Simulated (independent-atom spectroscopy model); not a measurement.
**X-ray reflectivity of TaN / Al₂O₃**

Model calculation of the specular X-ray reflectivity by Parratt recursion with Névot-Croce roughness and Henke factors; no beam divergence or background; θ is the grazing angle of incidence, not 2θ. Photon energy 6930.3 eV; layers from the top.

```
layer  density (g/cm³)  thickness (nm)  roughness of its top (nm)
  TaN            13.46            5.04                       0.97
Al₂O₃             3.95       substrate                       0.58
```

```
θ (°)  log₁₀ R
  0.1    -0.02
 0.15    -0.03
  0.2    -0.04
 0.25    -0.05
  0.3    -0.07
 0.35    -0.15
  0.4    -0.25
 0.45    -0.35
  0.5    -0.46
 0.55    -0.58
  0.6    -0.72
 0.65    -0.87
  0.7    -1.05
 0.75    -1.24
  0.8    -1.45
 0.85    -1.68
  0.9    -1.95
 0.95    -2.25
    1    -2.60
 1.05    -3.06
  1.1    -3.72
 1.15    -5.35
  1.2    -4.27
 1.25    -3.75
  1.3    -3.52
 1.35    -3.42
  1.4    -3.38
 1.45    -3.39
  1.5    -3.43
 1.55    -3.50
  1.6    -3.60
 1.65    -3.71
  1.7    -3.84
 1.75    -3.99
  1.8    -4.16
 1.85    -4.34
  1.9    -4.53
 1.95    -4.71
    2    -4.88
 2.05    -5.01
  2.1    -5.10
 2.15    -5.16
  2.2    -5.19
 2.25    -5.23
  2.3    -5.26
 2.35    -5.31
  2.4    -5.37
 2.45    -5.44
  2.5    -5.51
 2.55    -5.60
```

The reflectivity stays below one half from 0.45° on. Away from its ends the grid shows 1 minimum deeper than 0.02 in log₁₀ R, and log₁₀ R is -5.6 at 2.55°.
